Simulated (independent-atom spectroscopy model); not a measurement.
X-ray reflectivity of MgF₂ / Si

Simulated: specular X-ray reflectivity by Parratt recursion with Névot-Croce roughness and Henke factors; no beam divergence or background; θ is the grazing angle of incidence, not 2θ. Photon energy 8047.8 eV; layers from the top.

| layer | density (g/cm³) | thickness (nm) | roughness of its top (nm) |
| --- | --- | --- | --- |
| MgF₂ | 2.72 | 5.91 | 0.54 |
| Si | 2.33 | substrate | 0.46 |

```
θ (°)  log₁₀ R
  0.1     0.00
 0.15    -0.01
  0.2    -0.02
 0.25    -0.74
  0.3    -1.24
 0.35    -1.59
  0.4    -1.88
 0.45    -2.13
  0.5    -2.38
 0.55    -2.61
  0.6    -2.84
 0.65    -3.05
  0.7    -3.24
 0.75    -3.41
  0.8    -3.55
 0.85    -3.65
  0.9    -3.74
 0.95    -3.81
    1    -3.89
 1.05    -3.97
  1.1    -4.06
 1.15    -4.17
  1.2    -4.29
 1.25    -4.42
  1.3    -4.56
 1.35    -4.71
  1.4    -4.85
 1.45    -4.99
  1.5    -5.10
 1.55    -5.18
  1.6    -5.24
 1.65    -5.29
  1.7    -5.34
 1.75    -5.39
  1.8    -5.45
 1.85    -5.53
  1.9    -5.62
 1.95    -5.74
    2    -5.87
 2.05    -6.01
```

The reflectivity stays below one half from 0.25° on. Away from its ends the grid shows no minima deeper than 0.02 in log₁₀ R, and log₁₀ R is -6.0 at 2.05°.
